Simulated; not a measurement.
In the unnamed program at the LDA level (PAW), SiRu in the CsCl type structure (Pm-3m) relaxes to a = 2.893 Å. Its formation energy from the elements is -0.71 eV/atom, with no fitted shifts.

Electronic character: metallic (no gap).

The bulk modulus is 288 GPa.

The workflow started from a Materials Project entry (that database holds measured and hypothetical structures alike); the Crystallography Open Database copy checked does not list it. Its standing as an ambient phase is unchecked. The cell was relaxed with LDA under the symmetry of its start; whether a distortion lowers the energy is not shown. No spin polarisation was allowed. The references are the lowest solids computed at this level, not always the standard phases. Spin–orbit coupling is left out wherever it is not named.

Potentials: the earlier of the program's two PAW sets. The files were generated under PBE; for other functionals the program regenerates the frozen cores, and for LDA and PBEsol the local potential too.
